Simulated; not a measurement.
The yellow, non-perovskite phase of CsSnI3 (space group Pnma, No. 62; Pearson symbol oP20, as for the black perovskite phase) at seven volumes, LDA in a plane-wave PAW code, shape and atoms relaxed at each. One row is withheld.

| V (Å³/atom) | P (GPa) | gap on the k-mesh (eV) |
|---|---|---|
| 36.475 | 2.26 | 1.66 |
| 37.678 | 1.37 | 1.81 |
| 38.880 | 0.62 | 1.84 |
| 40.083 | 0.00 | 1.86 |
| 41.285 | ? | ? |
| 42.488 | -0.89 | 1.91 |
| 43.690 | -1.18 | 1.93 |

Question: Fit the shown pressures and predict the withheld one.

Answer: Third-order Birch–Murnaghan: P = (3/2)B₀(x^(7/2) − x^(5/2))[1 + (3/4)(B′ − 4)(x − 1)] with x = (V₀/V)^(2/3). Least squares on the six rows gives V₀ = 40.104 Å³/atom, B₀ = 18.03 GPa, B′ = 5.99. At V = 41.285, x = 0.9808 and P = -0.48 GPa. The run itself gave -0.50 GPa.

Question: Do the same for the gap.

Answer: A parabola in y = ln(V/V₀) gives E_g = 1.88 + (1.2)y + (-9)y² eV; at y = 0.0290 that is 1.91 eV. The run gave 1.88 eV.

Symmetry was held in the LDA relaxation. Scalar-relativistic: spin–orbit coupling is off unless named, which matters more the heavier the elements.

Potentials: the later of the program's two PAW sets.
